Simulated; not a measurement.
# What DFT gives for BePd

```xyz
2
Lattice="0.0000 2.2289 2.2289 2.2289 0.0000 2.2289 2.2289 2.2289 0.0000" Properties=species:S:1:pos:R:3 pbc="T T T"
Be    0.0000    0.0000    0.0000
Pd    1.1144    1.1144    1.1144
```

Single point with r2SCAN, no spin polarisation. Cutoff 500 eV, PAW datasets, 13×13×13 Γ-centred k mesh, fermi-dirac filling (width 0.1 eV).

Charges: Bader charges in e: Be +1.53, Pd -1.53. In the mean Be gives up most and Pd takes most.
Stress: The pressure is 55.3 GPa (compression positive), so with the atoms held at these fractions the cell would first expand.
Formation energy: 0.86 eV an atom against the elements' usual phases (free molecules for gases, crystals otherwise, with no correction for O₂ or N₂), so at this geometry it isn't bound against them. Relaxing would lower it.
Forces: The forces vanish by the symmetry of the sites.
Electronic structure: It is a metal on this mesh, though the bands barely overlap, with about 0.16 states/eV a cell as the mean within 0.25 eV of the Fermi level.

Origin: a known structure type with other elements, at an estimated volume, so it need not be a known compound. Caveats: atoms or cell far from equilibrium.

Run time: the run behind this (2 atoms in its input) took 25 s on one thread (processor not recorded). The program was a development build.
